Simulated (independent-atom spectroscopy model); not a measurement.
Simulated characterisation of KMgH₃

Density 1.692 g/cm³ (from a cell in the Crystallography Open Database); formula mass 66.5 g/mol; mass fractions K 58.8 %, Mg 36.6 %, H 4.6 %.

**Photon attenuation.** Mixture-rule values, computed from tabulated elemental coefficients (Elam et al. 2002): photoabsorption, coherent and incoherent scattering.

```
hν (keV)  μ/ρ (cm²/g)  half-value layer (mm)  photo (%)  coherent (%)  incoherent (%)
    1.66         1785                0.00230       99.9           0.1             0.0
    3.41        260.9                 0.0157       99.3           0.7             0.0
   8.048        99.64                 0.0411       99.0           0.9             0.1
      15        17.07                  0.240       96.8           2.4             0.8
      25        3.942                   1.04       91.2           5.0             3.8
      40        1.101                   3.72       77.3           8.4            14.3
   59.54       0.4496                   9.11       54.7          10.5            34.8
     100       0.2131                   19.2       22.5           8.7            68.8
     200       0.1342                   30.5        4.0           3.7            92.3
     356       0.1043                   39.3        0.9           1.5            97.5
```

**Electron-excited X-ray lines.** Line intensities are computed for a thin foil, without absorption or detector efficiency. Only a fixed set of main lines is modelled (Kα, Kβ; from Sc Lℓ, Lη, Lα, Lβ1-4,6,15, Lγ1-3; from Gd Mα and Mβ, which are rough), and Siegbahn partners within 80 eV are merged at their weighted mean. Lines under 0.5 % are left out.

Conditions: 200 keV beam, spectrum up to 20 keV.

Peaks as energy (keV) (assignment, relative intensity): 1.254 (Mg Kα1,2, 77.3), 3.313 (K Kα1,2, 100.0), 3.590 (K Kβ1,3, 11.6).

**Photoelectron survey.** Simulated survey. Each area is atoms × Dirac-Hartree-Slater cross section × dipole angular factor (unpolarised light) × TPP-2M mean free path, with flat transmission and tabulated elemental binding energies, so there are no chemical shifts. The TPP-2M gap parameter is set to 0, which shortens the paths if the solid is an insulator. At this photon energy non-dipole terms are ignored and TPP-2M is extrapolated. Listed are full shells bound by more than 14 eV, with kinetic energy above 150 eV and area above 1 % of the strongest (a doublet is listed only if both partners pass the cuts on binding and kinetic energy, and then whole if its stronger partner passes 1 %); Auger lines and the 2s levels of N, O and F are left out, and shallow levels are bands in real solids.

Conditions: photon energy 2984.3 eV, 45° between source and analyser.

```
binding energy (eV)  assignment  relative intensity
               18.3        K 3p                 4.3
               34.8        K 3s                 5.2
               49.3       Mg 2p                 3.1
               88.6       Mg 2s                 8.5
              294.6     K 2p3/2                26.8
              297.3     K 2p1/2                13.9
              378.6        K 2s                38.9
             1303.0       Mg 1s               100.0
```

**Electron mean free paths.** Computed with TPP-2M (inelastic) and free-atom Dirac partial waves (elastic, transport); the effective attenuation length for overlayers is L = λ(1 − 0.738 ω) with albedo ω = λ/(λ + λ_tr). The TPP-2M gap parameter is set to 0, which shortens the paths if the solid is an insulator. Both formulas are extrapolated above 2 keV.

TPP-2M valence count per formula unit: 6; free-electron plasmon energy 11.3 eV.

```
energy (eV)  inelastic λ (nm)  elastic (nm)  transport (nm)  albedo  attenuation length (nm)
        500              1.65          1.38            7.82   0.174                     1.44
        904              2.60          2.04            17.9   0.127                     2.35
       1000              2.81          2.18            20.7   0.120                     2.56
       1200              3.25          2.48            27.2   0.107                     3.00
       1400              3.68          2.76            34.2   0.097                     3.42
       2000              4.92          3.56            59.1   0.077                     4.64
       4400              9.49          6.56             211   0.043                     9.19
       8000              15.8          10.8             578   0.027                     15.5
```
